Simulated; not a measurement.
TiPbO3:
```yaml
crystal:
  lattice:
    - [3.93556, 0.00000, 0.00000]
    - [0.00000, 3.93556, 0.00000]
    - [0.00000, 0.00000, 3.93556]
  atoms:
    - { symbol: Ti, position: [0.50000, 0.50000, 0.50000] }
    - { symbol: Pb, position: [0.00000, 0.00000, 0.00000] }
    - { symbol: O, position: [0.50000, 0.00000, 0.50000] }
    - { symbol: O, position: [0.00000, 0.50000, 0.50000] }
    - { symbol: O, position: [0.50000, 0.50000, 0.00000] }
```

Tensor components refer to the Cartesian frame of this cell.

**Question.** Give the high-frequency dielectric tensor and the Born effective charge tensors of the independent atoms from DFPT, the unnamed program at the r²SCAN level (PAW).

**Answer.** 
ε∞:
```
7.58  0.00  0.00
0.00  7.58  0.00
0.00  0.00  7.58
```
Z* of atom 1 (Ti), rows: field, columns: displacement, in e:
```
7.09  0.00  0.00
0.00  7.09  0.00
0.00  0.00  7.09
```
Z* of atom 2 (Pb), rows: field, columns: displacement, in e:
```
3.87  0.00  0.00
0.00  3.87  0.00
0.00  0.00  3.87
```
Z* of atom 3 (O), rows: field, columns: displacement, in e:
```
-2.57   0.00   0.00
 0.00  -5.81   0.00
 0.00   0.00  -2.57
```

Static charges for comparison (Bader): Ti1 +2.34, Pb2 +1.45, O3 -1.27 e. Born charges measure polarisation by displacement and can exceed these by far.

Space group Pm-3m (cubic perovskite). This is a known high-temperature phase of the composition, computed here at zero pressure and temperature. The cell was relaxed with r²SCAN under the symmetry of its start. At this level the phase is dynamically unstable (imaginary phonons). No spin polarisation was allowed. Scalar-relativistic: spin–orbit coupling is off unless named, which matters more the heavier the elements.

Potentials: the earlier of the program's two PAW sets.
